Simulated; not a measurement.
## zincblende-structured FrI

Level of theory: DFT, r²SCAN, scalar-relativistic, no spin polarisation; plane waves to 600 eV with PAW datasets, 6×6×6 k-mesh, Gaussian smearing of 0.05 eV; PAW files: the program's generated set soft_2.

```cif
data_structure
_symmetry_space_group_name_H-M 'F-43m'
_symmetry_Int_Tables_number 216
_cell_length_a 8.8941
_cell_length_b 8.8941
_cell_length_c 8.8941
_cell_angle_alpha 90.000
_cell_angle_beta 90.000
_cell_angle_gamma 90.000
_cell_volume 703.58
loop_
_atom_site_label
_atom_site_type_symbol
_atom_site_symmetry_multiplicity
_atom_site_Wyckoff_symbol
_atom_site_fract_x
_atom_site_fract_y
_atom_site_fract_z
_atom_site_occupancy
Fr1 Fr 4 a 0.00000 0.00000 0.00000 1
I1 I 4 d 0.25000 0.25000 0.75000 1
```

The cell came from substitution into a structure type; whether the compound takes it is for experiment to say.

Question: Which orbitals make up the states within about 0.6 eV of each band edge?

Answer: Valence edge: I 5p 96 %. Conduction edge: Fr 7s 90 %. Shares are among the projected shells; the gap is 4.00 eV.

Density of states (tetrahedra, averaged over 0.3 eV; states/eV per cell of 2 atoms; energy in eV from the Fermi level; projections on Löwdin-orthogonalised atomic orbitals, summed over sites):

```
    E  total  I 5p  Fr 7s  Fr 6p  I 5s  Fr 6s
-2.50    0.2   0.2    0.0    0.0   0.0    0.0
-2.20   15.9  15.1    0.5    0.2   0.0    0.0
-1.90    3.9   3.8    0.0    0.1   0.0    0.0
-1.60    0.0   0.0    0.0    0.0   0.0    0.0
-1.30    0.0   0.0    0.0    0.0   0.0    0.0
-1.00    0.0   0.0    0.0    0.0   0.0    0.0
-0.70    0.0   0.0    0.0    0.0   0.0    0.0
-0.40    0.0   0.0    0.0    0.0   0.0    0.0
-0.10    0.0   0.0    0.0    0.0   0.0    0.0
 0.20    0.0   0.0    0.0    0.0   0.0    0.0
 0.50    0.0   0.0    0.0    0.0   0.0    0.0
 0.80    0.0   0.0    0.0    0.0   0.0    0.0
 1.10    0.0   0.0    0.0    0.0   0.0    0.0
 1.40    0.0   0.0    0.0    0.0   0.0    0.0
 1.70    0.0   0.0    0.0    0.0   0.0    0.0
 2.00    0.0   0.0    0.0    0.0   0.0    0.0
 2.30    0.2   0.0    0.2    0.0   0.0    0.0
 2.60    0.4   0.0    0.3    0.0   0.0    0.0
 2.90    0.6   0.0    0.5    0.0   0.0    0.0
 3.20    0.9   0.1    0.7    0.0   0.0    0.0
 3.50    4.3   0.1    1.3    0.0   0.0    0.0
 3.80    0.3   0.0    0.1    0.0   0.0    0.0
 4.10    4.9   0.0    0.4    0.0   0.0    0.0
 4.40    1.3   0.0    0.0    0.0   0.0    0.0
 4.70    3.6   0.0    0.5    0.0   0.0    0.0
 5.00    5.8   0.1    1.0    0.0   0.0    0.0
 5.30    2.8   0.0    0.4    0.0   0.0    0.0
 5.60    1.2   0.0    0.0    0.0   0.0    0.0
 5.90    2.2   0.0    0.0    0.0   0.0    0.0
```

Formal charges Fr⁺, I⁻ balance and leave closed shells on every ion, so a band insulator is expected, and the gap is 4.00 eV.

The lowest excitation takes an electron from I back to Fr, as in ionic insulators.

Kohn–Sham gaps of semilocal functionals lie under measured ones, often by a third or more. For elements this heavy, spin–orbit coupling would shift levels and gaps; it isn't included here. The program warned that the potential is rough where the density is thin (voids or gaps), so long spacings are poorly fixed.

Time and hardware: the r2SCAN single point behind this (2 atoms in its input) took 82 s of wall time on 2 threads (processor not recorded). Launch command: `dft run input.yaml --threads 2 --pin off --max-ram 3072MiB --backend cpu --events-out ev --progress --plain --runs-dir out`. The program was a development build.
